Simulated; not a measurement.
CaMg₂Bi₂ in space group P-3m1 (No. 164; Mg on 2d, Bi on 2d, Ca on 1a), PBE in a plane-wave PAW code, all energies at zero smearing, with the estimated change up to a 700 eV cutoff added, with one set of potentials and settings (totals compare only within such a set). Cell of 5 atoms (2 Mg, 2 Bi, 1 Ca): -30460.346 eV.

| element | reference phase | E (eV/atom) |
|---|---|---|
| Mg | P6_3/mmc, 2 atoms in the cell | -1923.8026 |
| Bi | R-3m, 2 atoms in the cell | -12396.5536 |
| Ca | Fm-3m, 1 atoms in the cell | -1816.8597 |

Formation energy per atom, worked out: (-30460.346 − 2×(-1923.8026) − 2×(-12396.5536) − 1×(-1816.8597))/5 = -0.555 eV/atom (-54 kJ per mol of atoms), at 0 K, without zero-point energy or fitted corrections.

The workflow started from an entry of the Crystallography Open Database (COD). Its standing as an ambient phase is unchecked. The PBE relaxation kept the symmetry of its start; whether a distortion lowers the energy is not shown. The references are the lowest solids computed at this level, not always the standard phases. Spin–orbit coupling is left out wherever it is not named.

Potentials: the later of the program's two PAW sets.
